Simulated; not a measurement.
Here is the system:

Be2C:
```yaml
crystal:
  lattice:
    - [0.00000, 2.15499, 2.15499]
    - [2.15499, 0.00000, 2.15499]
    - [2.15499, 2.15499, 0.00000]
  atoms:
    - { symbol: Be, position: [0.75000, 0.75000, 0.75000] }
    - { symbol: Be, position: [0.25000, 0.25000, 0.25000] }
    - { symbol: C, position: [0.00000, 0.00000, 0.00000] }
```

This is the PBEsol-relaxed structure.

Task: All from the unnamed program at the PBEsol level (PAW), unless another level is named. Predict the electronic dielectric constant ε∞ (DFPT).

Result: 6.98.

Task: Predict the Born charges (a third of the trace).

Result: Be +1.53, C -3.05 e.

Space group Fm-3m (fluorite or antifluorite type). The cell was relaxed with PBEsol under the symmetry of its start.

Potentials: the earlier of the program's two PAW sets. The files were generated under PBE; for other functionals the program regenerates the frozen cores, and for LDA and PBEsol the local potential too.
